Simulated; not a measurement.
RaBr2 (fluorite structure)

Method: r²SCAN, scalar-relativistic; no spin polarisation; PAW, 600 eV, 6×6×6 k-mesh, Gaussian smearing of 0.05 eV; PAW files: the program's generated set soft_2.

```
Ra Br
1.0
     0.00000    3.95468    3.95468
     3.95468    0.00000    3.95468
     3.95468    3.95468    0.00000
Ra Br
1 2
Direct
  0.00000 0.00000 0.00000
  0.25000 0.25000 0.25000
  0.75000 0.75000 0.75000
```

The structure was built from a prototype; whether the compound forms in it isn't claimed.

The cell is relaxed to zero pressure at this level.

Elastic constants come from the stress of slightly strained cells with relaxed atoms, in GPa, Voigt order xx, yy, zz, yz, xz, xy in the Cartesian frame of the vectors above.

```
42.5 16.4 16.4  0.0  0.0  0.0
16.4 42.5 16.4  0.0  0.0  0.0
16.4 16.4 42.5  0.0  0.0  0.0
 0.0  0.0  0.0  7.6  0.0  0.0
 0.0  0.0  0.0  0.0  7.6  0.0
 0.0  0.0  0.0  0.0  0.0  7.6
```

Problem. Work out the Voigt, Reuss and Hill moduli.

Solution. Voigt: K = (C11 + C22 + C33 + 2(C12 + C13 + C23))/9 = 25 GPa, G = (C11 + C22 + C33 − C12 − C13 − C23 + 3(C44 + C55 + C66))/15 = 9.8 GPa. Reuss, from the compliances S = C⁻¹: K = 25 GPa, G = 9.1 GPa. Hill means: K = 25 GPa, G = 9.5 GPa.

Problem. And Young's modulus, Poisson's ratio, Pugh's ratio and the anisotropy?

Solution. E = 9KG/(3K + G) = 25 GPa, ν = (3K − 2G)/(6K + 2G) = 0.33, K/G = 2.66 (over the 1.75 that Pugh's rule, made for metals, takes as the line between brittle and ductile), universal anisotropy index 5G_V/G_R + K_V/K_R − 6 = 0.36. The eigenvalues of C are 7.6, 7.6, 7.6, 26, 26, 75 GPa, all positive.

Problem. What sound velocities and Debye temperature follow for a polycrystal?

Solution. With a density of 5.179 g/cm³ (mean mass 128.6 u, 41.23 Å³/atom), K = 25.10 and G = 9.46 GPa from the unrounded constants, v_l = √((K + 4G/3)/ρ) = 2700 m/s and v_t = √(G/ρ) = 1350 m/s. The mean [(1/v_l³ + 2/v_t³)/3]^(−1/3) is 1520 m/s, and θ_D = (ħ/k_B)(6π²/V)^(1/3) v_m ≈ 131 K, with V the volume an atom. This is the low-temperature, elastic estimate.

For a cubic crystal three numbers say it all: C11 = 42.5, C12 = 16.4, C44 = 7.6 GPa. K = (C11 + 2C12)/3 = 25.1 GPa. The two shear moduli are C44 and C′ = (C11 − C12)/2 = 13.1 GPa, so Zener's ratio C44/C′ is 0.58: the crystal is stiffest along ⟨100⟩ and softest along ⟨111⟩. The Cauchy pressure C12 − C44 is 8.8 GPa; pair forces would make it zero if every atom sat on a centre of inversion, which isn't so here, so internal relaxation also enters.

The equation of state, an independent route, gives B0 = 25 GPa, against 25 GPa here.

These numbers lack spin–orbit coupling.

Wall time of the runs with 3 atoms in the input, where recorded: r2SCAN single point (6 runs), 12 to 47 s each; r2SCAN elastic-constant run, 2.6 min. They ran on 4 threads (processor not recorded). Each time covers all that its run computed. The program was a development build.
